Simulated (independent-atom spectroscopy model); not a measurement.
Simulated: angle-resolved photoelectron peak ratio of a uniform film on a substrate, with effective attenuation lengths from TPP-2M inelastic mean free paths (nominal band gaps) corrected for elastic scattering by the single-scattering albedo, Dirac-Hartree-Slater cross sections, magic-angle geometry in the dipole approximation. Angles are from the surface normal. Film V (5.75 g/cm³) on InP (4.81 g/cm³), photon energy 1486.7 eV, peaks V 2p3/2 (film) and In 3d5/2 (substrate).

Attenuation lengths: 1.52 nm for the film peak in the film, 1.62 nm for the substrate peak in the film and 1.98 nm in the substrate.

**Question.** The model is R = R∞·[1 − exp(−d/(L_f cos θ))]/exp(−d/(L_s cos θ)), with L_f and L_s the lengths of the film and substrate peaks in the film, and R∞ = 1.248 the ratio of the two bulk signals. How thick is the film?

| emission angle (°) | film/substrate ratio |
| --- | --- |
| 0 | 2.64 |
| 10 | 2.70 |
| 20 | 2.92 |
| 30 | 3.36 |
| 40 | 4.20 |
| 45 | 4.90 |
| 50 | 5.94 |
| 55 | 7.60 |

**Answer.** d = 1.8 nm. At normal emission 1 − exp(−d/L_f) = 0.693 and exp(−d/L_s) = 0.328, which gives R ≈ 2.64.
